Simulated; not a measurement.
Input:

Input:
```yaml
crystal:
  lattice:
    - [3.3375052715, 5.8633383869, 0.0]
    - [-3.3375052715, 5.8633383869, 0.0]
    - [-2.1165438582, 0.0, 6.3376859358]
  atoms:
    - { symbol: Si, position: [0.9446157311, 0.8857182574, 0.5243048397] }
    - { symbol: Si, position: [0.1142817426, 0.0553842689, 0.0243048397] }
    - { symbol: Cu, position: [0.257328172, 0.2331564058, 0.5026772117] }
    - { symbol: Cu, position: [0.7668435942, 0.742671828, 0.0026772117] }
    - { symbol: Cu, position: [0.5899617011, 0.583938901, 0.5005002729] }
    - { symbol: Cu, position: [0.416061099, 0.4100382989, 0.0005002729] }
    - { symbol: Se, position: [0.4707282376, 0.6986702877, 0.1226437708] }
    - { symbol: Se, position: [0.3013297123, 0.5292717624, 0.6226437708] }
    - { symbol: Se, position: [0.6490097731, 0.867295095, 0.6266590846] }
    - { symbol: Se, position: [0.132704905, 0.3509902269, 0.1266590846] }
    - { symbol: Se, position: [0.8120530068, 0.030717675, 0.1447048202] }
    - { symbol: Se, position: [0.969282325, 0.1879469932, 0.6447048202] }
kpoints:
  mp_grid: { grid: [5, 5, 5] }
hamiltonian:
  xc: r2scan
  pseudopotentials: { kind: paw }
scf:
  occupations: { method: gaussian, width: 0.01 }
relax:
  f_tol: 0.01
  max_steps: 60
  cell: { stress_tol: 0.008 }
output: { eigenvalues: true }
```

Output (shortened):

```
Pseudopotential: Si, paw, valence charge 4
Pseudopotential: Cu, paw, valence charge 19
Pseudopotential: Se, paw, valence charge 16
Functional definition: r2SCAN
Crystal: 12 atoms, lattice volume = 248.043 Å³
Basis set: ecut = 500 eV, 6307 PW (Γ), exchange–correlation on 200×200×200 points (64 copies of the dense FFT grid, shifted against one another)
Bands: 108, of which v1, the nominal top of the filled ones, is band 90 counted from 1 (89 counted from 0)
Symmetry: 2 space group operations
Space group: Cc (ITA 9), of the structure as read, at distance tolerance 6.3e-5 Å
k-points: 39 of 125 (time reversal used)
SCF 1 converged in 11 iterations: F = -60676.092902 eV  dr2 = 9.95e-8
relax step   1: F+E_penalty+E_count = -60676.09290156 eV  Δ(F+E_penalty+E_count) = +0.000e0 eV  max|allowed force component| = 1.152e-2 eV/Å  Δτ_max = 0.0000 Å  P = +0.008 GPa  Ω = 248.043 Å³  (11 SCF iters, dr2 threshold 1.00e-7 eV, accepted)
Crystal: 12 atoms, lattice volume = 248.064 Å³
SCF 2 converged in 6 iterations: F = -60676.092942 eV  dr2 = 2.61e-9
relax step   2: F+E_penalty+E_count = -60676.09294190 eV  Δ(F+E_penalty+E_count) = -4.034e-5 eV  max|allowed force component| = 8.533e-3 eV/Å  Δτ_max = 0.0014 Å  P = +0.002 GPa  Ω = 248.064 Å³  energy of the carried Pulay correction = -3.847e-6 eV  (6 SCF …
Crystal: 12 atoms, lattice volume = 248.052 Å³
SCF 3 converged in 10 iterations: F = -60676.092988 eV  dr2 = 7.48e-11
relax step   3: F+E_penalty+E_count = -60676.09298822 eV  Δ(F+E_penalty+E_count) = -4.632e-5 eV  max|allowed force component| = 2.290e-3 eV/Å  Δτ_max = 0.0040 Å  P = +0.003 GPa  Ω = 248.052 Å³  energy of the carried Pulay correction = -1.583e-6 eV  (10 SCF …
Crystal: 12 atoms, lattice volume = 248.074 Å³
SCF 4 converged in 8 iterations: F = -60676.092986 eV  dr2 = 1.47e-10
relax step   4: F+E_penalty+E_count = -60676.09298649 eV  Δ(F+E_penalty+E_count) = +1.734e-6 eV  max|allowed force component| = 1.092e-3 eV/Å  Δτ_max = 0.0006 Å  P = -0.002 GPa  Ω = 248.074 Å³  energy of the carried Pulay correction = -5.594e-6 eV  (8 SCF …
Crystal: 12 atoms, lattice volume = 248.074 Å³
SCF 5 converged in 6 iterations: F = -60676.092992 eV  dr2 = 2.92e-12
relax step   5: F+E_penalty+E_count = -60676.09299197 eV  Δ(F+E_penalty+E_count) = -5.476e-6 eV  max|allowed force component| = 1.093e-3 eV/Å  Δτ_max = 0.0000 Å  P = -0.002 GPa  Ω = 248.074 Å³  stress off target by 4.69e-3 GPa  SCF on the basis re-selected at …
SCF converged after 6 iterations
Stability not checked: this state was not tested for a lower state beside it, because too few of the mixer's solves of this state at the end of the SCF gave a …
Free energy (F): -60676.092992 eV
Harris-Foulkes:  -60676.092992 eV  (|F-HF|=2.18e-11)
Internal energy: -60676.092992 eV  (E = F + TS)
E sigma→0 (E₀):  -60676.092992 eV
Fermi energy:    9.392092 eV
--- Per-component energies (eV) ---
  E_band       = -4383.879113
  E_kinetic    = 1996.345568
  E_local      = -37911.995840  (includes V_loc(G=0)·N_el)
  E_nonlocal   = -1897.918827
  E_hartree    = 17691.848066
  E_xc         = -1023.320759
  E_vxc        = -1225.760735  (∫ρ·V_xc dr)
  E_paw        = -19339.509453  (= ΣΔE_a)
  E_vpaw       = -798.310793  (= ΣTr[D̂ρ^β])
  E_aug_tail   = -0.000659  (compensation charges beyond the density's cutoff)
  E_vtau       = 70.066098  (kinetic-family band-sum trace: ∫τ·v_τ [+ j·A + Jᵃ·Aᵃ] dr)
  E_ewald      = -20179.595168
  E_core_change = -11.945919  (= ΣΔE_core)
  E_smearing   =  0.000000  (= −TS)
  E_closure    =  0.000000  (closes the sum)
  Σ components = -60676.092992   (vs F -60676.092992, Δ=0.00e0)
--- Forces (eV/Å), atoms counted from 1 ---
  atom   1  Si     0.00009022     0.00005200     0.00078111
  atom   2  Si     0.00009022    -0.00005200     0.00078111
  atom   3  Cu    -0.00012296     0.00007601    -0.00026739
  atom   4  Cu    -0.00012296    -0.00007601    -0.00026739
  atom   5  Cu     0.00023445     0.00018427    -0.00013284
  atom   6  Cu     0.00023445    -0.00018427    -0.00013284
  atom   7  Se     0.00038215     0.00015523     0.00043000
  atom   8  Se     0.00038215    -0.00015523     0.00043000
  atom   9  Se     0.00051031    -0.00016657    -0.00047231
  atom  10  Se     0.00051031     0.00016657    -0.00047231
  atom  11  Se    -0.00109287    -0.00050139    -0.00033814
  atom  12  Se    -0.00109287     0.00050139    -0.00033814
  max |Σ_I F_I| component: 2.61e-6 eV/Å
--- Stress (GPa, compression-positive) ---
       -0.001107       0.000000       0.001995
        0.000000      -0.004695       0.000000
        0.001995       0.000000      -0.001297
  P = ⅓ Tr σ = -0.0024 GPa (-0.024 kbar)
--- Band table (eV; the first three rows and the last of 39) ---
  k-point 0: bands = ["-106.5849", "-106.5849", "-106.5431", "-106.5431", "-62.4683", "-62.4683", "-62.4395", "-62.4395", "-62.4373", "-62.4371", "-62.4165", "-62.4164", "-62.3899", "-62.3898", "-62.3686", "-62.3686", "-40.6499", "-40.6497", "-40.6491", …
  k-point 1: bands = ["-106.5849", "-106.5849", "-106.5431", "-106.5431", "-62.4683", "-62.4683", "-62.4395", "-62.4395", "-62.4372", "-62.4371", "-62.4165", "-62.4164", "-62.3899", "-62.3898", "-62.3686", "-62.3686", "-40.6499", "-40.6497", "-40.6491", …
  k-point 2: bands = ["-106.5849", "-106.5849", "-106.5431", "-106.5431", "-62.4683", "-62.4683", "-62.4395", "-62.4395", "-62.4372", "-62.4372", "-62.4164", "-62.4164", "-62.3899", "-62.3899", "-62.3686", "-62.3686", "-40.6498", "-40.6498", "-40.6491", …
  k-point 38: bands = ["-106.5849", "-106.5849", "-106.5431", "-106.5431", "-62.4683", "-62.4683", "-62.4395", "-62.4395", "-62.4372", "-62.4372", "-62.4164", "-62.4164", "-62.3899", "-62.3898", "-62.3686", "-62.3686", "-40.6499", "-40.6497", "-40.6491", …
--- Relaxed structure (4 steps of the walk, 4 accepted, 1 SCFs on fresh bases) ---
  F+E_penalty+E_count = -60676.09299197 eV   max|allowed force component| = 1.093e-3 eV/Å   (the final SCF, on the basis selected at the relaxed cell)
  cell:  # Å, volume = 248.0735 Å³
    - [3.3380318782887635, 5.864037046484876, -0.00040487181108612964]
    - [-3.3380318782887635, 5.864037046484876, 0.00040487181108612964]
    - [-2.117646639004212, 0.0, 6.336957649010804]
  atoms:
    - { symbol: Si, position: [0.9444793596060798, 0.8857398342687447, 0.5240315125145221] }
    - { symbol: Si, position: [0.11426016573125558, 0.055520640393920496, 0.024031512514522003] }
    - { symbol: Cu, position: [0.25719401551623566, 0.23322367211480083, 0.5025817047471297] }
    - { symbol: Cu, position: [0.7667763278851993, 0.7428059844837644, 0.0025817047471297003] }
    - { symbol: Cu, position: [0.5899780223784958, 0.5833468883559028, 0.5012175647717929] }
    - { symbol: Cu, position: [0.41665311164409746, 0.4100219776215043, 0.0012175647717929347] }
    - { symbol: Se, position: [0.47074595824181714, 0.6987807787880592, 0.12284360777896078] }
    - { symbol: Se, position: [0.3012192212119409, 0.529254041758183, 0.622843607778961] }
    - { symbol: Se, position: [0.6488980424026807, 0.8674406400409491, 0.6263754057171074] }
    - { symbol: Se, position: [0.1325593599590511, 0.3511019575973193, 0.12637540571710748] }
    - { symbol: Se, position: [0.8120743135891669, 0.03063789836601985, 0.14444020437048705] }
    - { symbol: Se, position: [0.9693621016339804, 0.1879256864108332, 0.6444402043704871] }
```

Cost: around 15 core-minutes (rough) on shared cores.

The first step of the workflow began from a Materials Project structure, measured or hypothetical; the Crystallography Open Database copy checked does not list it. With Si and Cu taken as one species the cell is close to zinc blende (F-43m), though not exactly so: it is a slightly distorted superstructure with Si and Cu ordered on the metal sites. Its standing as an ambient phase is unchecked. The cell was relaxed with r²SCAN under the symmetry of its start; whether a distortion lowers the energy is not shown. No spin polarisation was allowed. Spin–orbit coupling is left out wherever it is not named.

Potentials: the later of the program's two PAW sets.

The program is a plane-wave DFT code.
